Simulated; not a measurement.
ReB2:
```
ReB2
1.0
    2.92936     0.00000     0.00000
   -1.46468     2.53690     0.00000
    0.00000     0.00000     3.45813
Re B
1 2
Direct
  0.00000   0.00000   0.00000
  0.33333   0.66667   0.50000
  0.66667   0.33333   0.50000
```

Relaxed with PBEsol. Special points in fractions of this cell's reciprocal vectors: Γ (0.000, 0.000, 0.000); M (0.500, 0.000, 0.000); K (0.333, 0.333, 0.000); A (0.000, 0.000, 0.500); L (0.500, 0.000, 0.500); H (0.333, 0.333, 0.500).

Task: List the band energies nearest the Fermi level at these points for PBEsol with spin–orbit coupling (plane waves, PAW).

Result: In eV from the Fermi level; about four levels below and three above (degenerate sets whole), none deeper than 8.9 eV; points with the same levels are listed once.

```json
[
 {"k": "Γ", "below": "-0.47 -0.47 -0.08 -0.08", "above": "1.47 1.47 1.81 1.81"},
 {"k": "M", "below": "-4.51 -4.51 -1.31 -1.31", "above": "1.07 1.07 1.51 1.51"},
 {"k": "K", "below": "-1.64 -1.64 -1.17 -1.17", "above": "0.64 0.64 6.83 6.83"},
 {"k": "A", "below": "-1.67 -1.67 -1.67 -1.67", "above": "5.65 5.65 9.55 9.55"},
 {"k": "L", "below": "-4.63 -4.63 -0.51 -0.51", "above": "1.66 1.66 2.89 2.89"},
 {"k": "H", "below": "-5.45 -5.45 -0.17 -0.17", "above": "2.73 2.73 2.95 2.95"}
]
```

Space group P6/mmm. A made-up cell: these elements were put on the sites of a structure type; neither database checked (COD, Materials Project) lists it. COD files the formula under space group No. 194, so this cell is another polymorph or a model. Whether it is the stable phase at ambient conditions was not checked. The PBEsol relaxation kept the symmetry of its start. At this level the phase is dynamically unstable (imaginary phonons). No spin polarisation was allowed.

Potentials: the earlier of the program's two PAW sets. The files were generated under PBE; for other functionals the program regenerates the frozen cores, and for LDA and PBEsol the local potential too.
